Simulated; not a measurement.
The cell whose phonons are given is a generated cell of V: the first start was made by placing the elements on the sites of a structure type, and the end was not matched to a known phase here, so it may be hypothetical. Known forms of V include space group No. 229.

Phonons of a relaxed structure of V by density-functional perturbation theory (low response-accuracy setting, no LO–TO term) at Γ and zone-boundary points with q components 0 or ½ of the primitive reciprocal vectors. These are PBE (plane waves to 420 eV, PAW, scalar-relativistic) values and carry that method's errors. Γ-centred k-mesh 20×20×20, Fermi–Dirac smearing 0.05 eV. The values are rounded to 5 cm⁻¹; in metals and narrow-gap cells they move by 10 % and more with mesh and smearing.

```
V
1.0
   -2.32779     2.32779     1.29183
    2.32779    -2.32779     1.29183
    2.32779     2.32779    -1.29183
V
2
Direct
  0.75000   0.25000   0.50000
  0.00000   0.00000   0.00000
```

Space group I4₁/amd (No. 141), AFLOW prototype A_tI4_141_a (A5, as in Sn).

```tsv
q	wavenumbers (cm⁻¹; i marks imaginary)
Γ	0 (×3), 175, 310 (×2)
N (½, 0, 0)	70, 190, 205, 260, 270, 325
X (½, ½, 0)	75 (×2), 205 (×2), 210 (×2)
M (½, ½, ½)	145i (×2), 130 (×2), 305 (×2)
```

**Question.** What do these wavenumbers say about the structure?

**Answer.** It is dynamically unstable: imaginary modes at M (½, ½, ½) (145i cm⁻¹).

No spin polarisation in the result.
